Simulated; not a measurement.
AlN:
```cif
data_Al4N4
_chemical_formula_sum 'Al4 N4'
_space_group_name_H-M_alt 'Fm-3m'
_space_group_IT_number 225
_space_group_name_Hall '-F 4 2 3'
_cell_length_a 4.04452
_cell_length_b 4.04452
_cell_length_c 4.04452
_cell_angle_alpha 90.000
_cell_angle_beta 90.000
_cell_angle_gamma 90.000
loop_
_atom_site_label
_atom_site_type_symbol
_atom_site_symmetry_multiplicity
_atom_site_Wyckoff_symbol
_atom_site_fract_x
_atom_site_fract_y
_atom_site_fract_z
_atom_site_occupancy
Al1 Al 4 b 0.50000 0.50000 0.50000 1
N1 N 4 a 0.00000 0.00000 0.00000 1
```
(All steps but the first relaxation used a cell of 2 atoms; values per cell refer to that cell.)

A property workflow with PBEsol (plane waves, PAW), all on one shared machine, so costs are rough. They are CPU times relative to one bare SCF run on the 12×12×12 mesh, and the meshes differ between steps, as listed.

| step | k-mesh, cutoff | relative cost |
|---|---|---|
| first relaxation (six-atom trigonal cell, far from the final structure; coarse mesh) | 9×9×4, 420 eV | 40 |
| final relaxation | 12×12×12, 420 eV | … |
| SCF, bands and DOS | 12×12×12, 420 eV | 4 |
| effective masses | 12×12×12, 420 eV | 1 |
| optical spectrum (independent particles) | 10×10×10, 420 eV | 6 |
| HSE06 SCF and levels | 9×9×9, 420 eV | 50 |
| elastic tensor (finite strains) | 12×12×12, 420 eV | … |
| phonons at Γ (DFPT) with ε∞, Born charges | 12×12×12, 420 eV | 10 |
| ε∞ and Born charges (DFPT) | 12×12×12, 420 eV | 8 |
| phonon dispersion (DFPT) with ε∞, Born charges | 10×10×10 (q 5×5×5), 420 eV | … |
| six volumes for the equation of state | 12×12×12, 420 eV | 6 |

Task: Estimate the withheld costs.

Result: 
- final relaxation, relative cost: 2
- phonon dispersion (DFPT) with ε∞, Born charges, relative cost: 200
- elastic tensor (finite strains), relative cost: 10

What the dearer levels buy for the gap:

| level | k-mesh, cutoff | gap (eV) | cost per irreducible k-point (with the extra band points) |
|---|---|---|---|
| PBEsol | 12×12×12, 420 eV | 4.55 | 1 |
| HSE06 | 9×9×9, 420 eV | 6.03 | 100 |

Two routes to the bulk modulus. The equation of state gives 262 GPa at cost 6; the elastic tensor gives K_Reuss = 263 GPa at cost 10, with the shear constants besides. The costs lie within a factor of two. The moduli differ by less than 1 %.

Two routes to ε∞ (mean of the diagonal, meshes as listed). Independent particles give 5.36 at cost 6; DFPT with local fields gives 5.17 at cost 10 (that run also yields Born charges and phonons).

This is a known high-pressure phase of the composition, computed here at zero pressure and temperature. The first PBEsol relaxation started from a trigonal structure of lower symmetry and ended in rocksalt; phonons on a q-mesh show no instability.

Potentials: the earlier of the program's two PAW sets. The files were generated under PBE; for other functionals the program regenerates the frozen cores, and for LDA and PBEsol the local potential too.
